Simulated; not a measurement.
An unnamed-code run. Input:

Unnamed-code input:
```yaml
crystal:
  lattice:
    - [0.0, 4.428403518, 4.428403518]
    - [4.428403518, 0.0, 4.428403518]
    - [4.428403518, 4.428403518, 0.0]
  atoms:
    - { symbol: Tl, position: [0.25, 0.25, 0.25] }
    - { symbol: Tl, position: [0.75, 0.75, 0.75] }
    - { symbol: In, position: [0.0, 0.0, 0.0] }
    - { symbol: Ga, position: [0.5, 0.5, 0.5] }
    - { symbol: F, position: [0.2862474388, 0.7137525612, 0.7137525612] }
    - { symbol: F, position: [0.7137525612, 0.2862474388, 0.2862474388] }
    - { symbol: F, position: [0.7137525612, 0.2862474388, 0.7137525612] }
    - { symbol: F, position: [0.2862474388, 0.7137525612, 0.2862474388] }
    - { symbol: F, position: [0.7137525612, 0.7137525612, 0.2862474388] }
    - { symbol: F, position: [0.2862474388, 0.2862474388, 0.7137525612] }
kpoints:
  mp_grid: { grid: [6, 6, 6] }
  band_path:
    path:
      - [[0.0, 0.0, 0.0], [0.5, 0.0, 0.5], [0.625, 0.25, 0.625]]  # Γ-X-U
      - [[0.375, 0.375, 0.75], [0.0, 0.0, 0.0], [0.5, 0.5, 0.5], [0.5, 0.25, 0.75], [0.5, 0.0, 0.5]]  # K-Γ-L-W-X
      - [VBM, CBM]
    npoints: 18
hamiltonian:
  xc: r2scan
  dispersion: d4
  pseudopotentials: { kind: paw }
scf:
  n_extra_bands: 20
  convergence: { dr2_threshold: 0.0000000001 }
  occupations: { method: fixed }
checkpoint: { write: static.run }
output:
  forces: true
  stress: true
  eigenvalues: true
  cutoff_correction: 700 eV
  dos:
    e_range: [-15.0, 12.0]
    de: 0.05
    nscf_kmesh: { grid: [8, 8, 8] }
    projected: { site_lists: { cell: [F, Ga, In, Tl] } }
```

Output (shortened):

```
Pseudopotentials: kind: paw
Pseudopotential: Tl, paw, valence charge 13
Pseudopotential: In, paw, valence charge 13
Pseudopotential: Ga, paw, valence charge 13
Pseudopotential: F, paw, valence charge 7
Functional definition: r2SCAN
Crystal: 10 atoms, lattice volume = 173.689 Å³
Basis set: ecut = 500 eV, 4477 PW (Γ), exchange–correlation on 192×192×192 points (64 copies of the dense FFT grid, shifted against one another)
Bands: 67, of which v1, the nominal top of the filled ones, is band 47 counted from 1 (46 counted from 0)
Symmetry: 48 space group operations
Space group: Fm-3m (ITA 225), of the structure as read, at distance tolerance 5.6e-5 Å
k-points: 16 of 216
PAW frozen core: Tl, regenerated for the run's functional
PAW frozen core: In, regenerated for the run's functional
PAW frozen core: Ga, regenerated for the run's functional
PAW frozen core: F, regenerated for the run's functional
Initial wavefunctions: pseudopotential atomic-orbital guess
Eigensolver: davidson
Functional: x = r2scan, c = r2scan; τ floored in thin density (d = 2e-4 eV/Å³)
SCF iter   1: F=—  HF=-37184.170235 eV  |F-HF|=—  |Δ(HF+E_count)|=         —  Δρ=1.02e-2  dr2=1.34e-1  dr2_τ=1.90e-1  ethr=1.77e-3  ⟨swp⟩=4.7  Hψ=3436  notcnv=0  defer=264
all-band conjugate gradients solve this SCF's bands
preconditioner: auto → Resta (q_TF=auto, 2.463 Å⁻¹)
SCF iter   2: F=—  HF=-37184.250860 eV  |F-HF|=—  |Δ(HF+E_count)|=   8.06e-2  Δρ=4.12e-3  dr2=1.46e-2  dr2_τ=2.46e-3  ethr=1.43e-4  ⟨swp⟩=2.0  Hψ=2037  notcnv=0  defer=282
SCF iter   3: F=—  HF=-37184.250241 eV  |F-HF|=—  |Δ(HF+E_count)|=   6.19e-4  Δρ=1.56e-3  dr2=2.24e-3  dr2_τ=2.27e-4  ethr=1.55e-5  ⟨swp⟩=2.5  Hψ=1367  notcnv=0  defer=284
SCF iter   4: F=—  HF=-37184.249869 eV  |F-HF|=—  |Δ(HF+E_count)|=   3.72e-4  Δρ=2.20e-4  dr2=7.00e-5  dr2_τ=1.51e-5  ethr=2.39e-6  ⟨swp⟩=2.0  Hψ=1549  notcnv=0  defer=283
SCF iter   5: F=—  HF=-37184.249873 eV  |F-HF|=—  |Δ(HF+E_count)|=   3.64e-6  Δρ=1.01e-4  dr2=1.42e-5  dr2_τ=1.64e-6  ethr=7.45e-8  ⟨swp⟩=2.0  Hψ=1513  notcnv=0  defer=215
SCF iter   6: F=—  HF=-37184.249860 eV  |F-HF|=—  |Δ(HF+E_count)|=   1.26e-5  Δρ=4.06e-5  dr2=2.33e-6  dr2_τ=2.76e-7  ethr=1.51e-8  ⟨swp⟩=2.0  Hψ=1519  notcnv=0  defer=215
SCF iter   7: F=—  HF=-37184.249742 eV  |F-HF|=—  |Δ(HF+E_count)|=   1.18e-4  Δρ=7.65e-6  dr2=8.76e-8  dr2_τ=5.75e-9  ethr=2.48e-9  ⟨swp⟩=2.0  Hψ=1601  notcnv=0  defer=215
SCF iter   8: F=—  HF=-37184.249742 eV  |F-HF|=—  |Δ(HF+E_count)|=   4.55e-8  Δρ=1.17e-6  dr2=1.92e-9  dr2_τ=1.39e-10  ethr=9.32e-11  ⟨swp⟩=2.1  Hψ=1511  notcnv=0  defer=215
SCF iter  10: F=-37184.249742 eV  HF=-37184.249742 eV  |F-HF|=7.28e-12  |Δ(HF+E_count)|=  2.91e-11  Δρ=9.41e-8  dr2=1.42e-11  dr2_τ=1.07e-12  ethr=1.00e-12  ⟨swp⟩=15.2  Hψ=6988  notcnv=0
SCF 1 converged in 10 iterations: F = -37184.249742 eV  dr2 = 1.42e-11
NSCF: frozen V_eff on 16 k-points
NSCF: frozen V_eff on 16 k-points
NSCF: frozen V_eff on 16 k-points
NSCF: frozen V_eff on 5 k-points
NSCF: frozen V_eff on 3 k-points
NSCF: frozen V_eff on 3 k-points
NSCF: frozen V_eff on 3 k-points
NSCF: frozen V_eff on 3 k-points
NSCF: frozen V_eff on 129 k-points
NSCF: frozen V_eff on 29 k-points
SCF converged after 10 iterations
Free energy (F): -37184.249742 eV
Harris-Foulkes:  -37184.249742 eV  (|F-HF|=7.28e-12)
Internal energy: -37184.249742 eV  (E = F + TS)
E sigma→0 (E₀):  -37184.249742 eV
Estimated correction to a cutoff of 700 eV: -0.041150 eV
Fermi energy:    5.805055 eV
--- Per-component energies (eV) ---
  E_band       = -432.116902
  E_kinetic    = 2267.475561
  E_local      = -9266.098814  (includes V_loc(G=0)·N_el)
  E_nonlocal   = 1879.033241
  E_hartree    = 3747.537924
  E_xc         = -1177.198182
  E_vxc        = -1177.261623  (∫ρ·V_xc dr)
  E_paw        = -27790.814074  (= ΣΔE_a)
  E_vpaw       = -1716.338190  (= ΣTr[D̂ρ^β])
  E_aug_tail   = 0.006298  (compensation charges beyond the density's cutoff)
  E_vtau       = 85.990768  (kinetic-family band-sum trace: ∫τ·v_τ [+ j·A + Jᵃ·Aᵃ] dr)
  E_ewald      = -6845.571428
  E_disp       = -0.823916  (pairwise vdW)
  E_core_change = 2.203649  (= ΣΔE_core)
  E_smearing   =  0.000000  (= −TS)
  E_closure    =  0.000000  (closes the sum)
  Σ components = -37184.249742   (vs F -37184.249742, Δ=0.00e0)
  [band-id]    e_kinetic+e_local+e_nonlocal+2·e_hartree+e_vxc+e_vpaw+e_augmentation_tail+e_vtau = -432.116910   (vs E_band -432.116902, Δ=-7.70e-6)
--- Forces (eV/Å), atoms counted from 1 ---
  atom   1  Tl     0.00000000     0.00000000     0.00000000
  atom   2  Tl     0.00000000     0.00000000     0.00000000
  atom   3  In     0.00000000     0.00000000     0.00000000
  atom   4  Ga     0.00000000     0.00000000     0.00000000
  atom   5  F      0.00164967     0.00000000     0.00000000
  atom   6  F     -0.00164967     0.00000000     0.00000000
  atom   7  F      0.00000000     0.00164967     0.00000000
  atom   8  F      0.00000000    -0.00164967     0.00000000
  atom   9  F      0.00000000     0.00000000     0.00164967
  atom  10  F      0.00000000     0.00000000    -0.00164967
  max |Σ_I F_I| component: 1.66e-17 eV/Å
--- Stress (GPa, compression-positive) ---
       -0.001106       0.000000       0.000000
        0.000000      -0.001106       0.000000
        0.000000       0.000000      -0.001106
  P = ⅓ Tr σ = -0.0011 GPa (-0.011 kbar)
  The stress holds the Pulay correction. Without it, at fixed plane waves, as pw.x and ABINIT print it: P = -0.0843 GPa
  The stress includes an estimate of the error left by incomplete SCF convergence (largest component  0.0000 GPa …
--- Band table (eV; the first three rows and the last of 16) ---
  k-point 0: bands = ["-19.0127", "-18.4616", "-18.4616", "-18.4616", "-18.3720", "-18.3720", "-8.4340", "-8.4340", "-8.3984", "-8.3984", "-8.3984", "-7.6381", "-7.6381", "-7.6381", "-7.5560", "-7.5560", "-5.2502", "-5.2502", "-5.2166", "-5.2166", "-5.2166", "-5.1988", "-5.1988", "-5.1988", "-5.1765", "-5.1765", "-2.6121", "-0.4491", "-0.4491", "-0.4491", "0.5907", "0.5907", "0.5907", "0.7967", "1.6906", "1.6906", "1.6906", "1.7359", "1.7359", "1.7359", "1.7881", "1.8928", "1.8928", "2.2897", "2.2897", "2.2897", "5.2640", "10.0846", "10.0846", "10.0846", "10.3645", "10.3645", "10.3645", "12.8821", "12.8821", "12.8821", "12.9433", "15.0783", "15.0783", "18.2661", "18.2661", "18.2661", "18.7990", "18.9821", "18.9821", "18.9821", "21.8880"]
  k-point 1: bands = ["-19.0048", "-18.4701", "-18.4605", "-18.4605", "-18.3729", "-18.3729", "-8.4249", "-8.4249", "-8.3984", "-8.3982", "-8.3982", "-7.6383", "-7.6382", "-7.6382", "-7.5706", "-7.5706", "-5.2473", "-5.2473", "-5.2194", "-5.2182", "-5.2182", "-5.2039", "-5.2027", "-5.2027", "-5.1832", "-5.1832", "-2.5172", "-0.5474", "-0.3634", "-0.3634", "0.3633", "0.5121", "0.6398", "0.6398", "1.6659", "1.6659", "1.7383", "1.7383", "1.7523", "1.7989", "1.7989", "1.9932", "2.1234", "2.2621", "2.2621", "2.2715", "5.3559", "9.5434", "9.8913", "9.8913", "10.5195", "10.5195", "10.8972", "12.0653", "12.8391", "12.8391", "13.6318", "15.6244", "15.6244", "17.2530", "17.7486", "17.7486", "18.8933", "19.3728", "19.3728", "20.6500", "20.9728"]
  k-point 2: bands = ["-18.9882", "-18.4880", "-18.4584", "-18.4584", "-18.3749", "-18.3749", "-8.4058", "-8.4058", "-8.3983", "-8.3978", "-8.3978", "-7.6388", "-7.6382", "-7.6382", "-7.6004", "-7.6004", "-5.2387", "-5.2387", "-5.2260", "-5.2220", "-5.2220", "-5.2132", "-5.2099", "-5.2099", "-5.1991", "-5.1991", "-2.2845", "-0.7762", "-0.1607", "-0.1607", "0.0443", "0.1433", "0.7469", "0.7469", "1.5547", "1.5547", "1.5827", "1.5827", "1.7851", "1.7851", "1.7891", "2.2163", "2.2163", "2.2310", "2.4092", "2.6741", "5.5242", "9.0942", "9.7433", "9.7433", "10.4764", "10.4764", "10.7996", "11.9268", "13.1080", "13.1080", "13.9042", "16.7076", "16.7076", "17.0267", "17.0267", "17.0518", "18.7443", "19.7997", "19.7997", "19.9261", "19.9261"]
  k-point 15: bands = ["-18.9745", "-18.4717", "-18.4664", "-18.4643", "-18.3939", "-18.3721", "-8.4216", "-8.4116", "-8.3987", "-8.3977", "-8.3973", "-7.6390", "-7.6383", "-7.6378", "-7.6184", "-7.5813", "-5.2598", "-5.2458", "-5.2368", "-5.2333", "-5.2289", "-5.2208", "-5.2200", "-5.2047", "-5.1994", "-5.1893", "-1.9395", "-0.4388", "-0.3497", "-0.3032", "-0.1360", "-0.0268", "0.7114", "1.0707", "1.1566", "1.2814", "1.3743", "1.6974", "1.7310", "1.7413", "1.8045", "2.0814", "2.1407", "2.2487", "2.9786", "3.0749", "5.8051", "8.3000", "9.2135", "9.7163", "10.3235", "11.2300", "11.4879", "12.6059", "12.9396", "13.2012", "13.3062", "16.5191", "16.7750", "17.3461", "17.4622", "17.7020", "18.0220", "18.2130", "19.0396", "19.2828", "19.9098"]
  band table: 67 of 67 bands, residual norms ≤ 1.0e-3 eV
```

Cost: very roughly 4 core-minutes on shared cores.

The workflow started from a Materials Project entry (that database holds measured and hypothetical structures alike); the Crystallography Open Database copy checked does not list it. Whether it is the stable phase at ambient conditions was not checked. The r²SCAN+D4 relaxation kept the symmetry of its start; whether a distortion lowers the energy is not shown. Spin–orbit coupling is left out wherever it is not named.

Potentials: the later of the program's two PAW sets.

The unnamed code is a plane-wave DFT program.
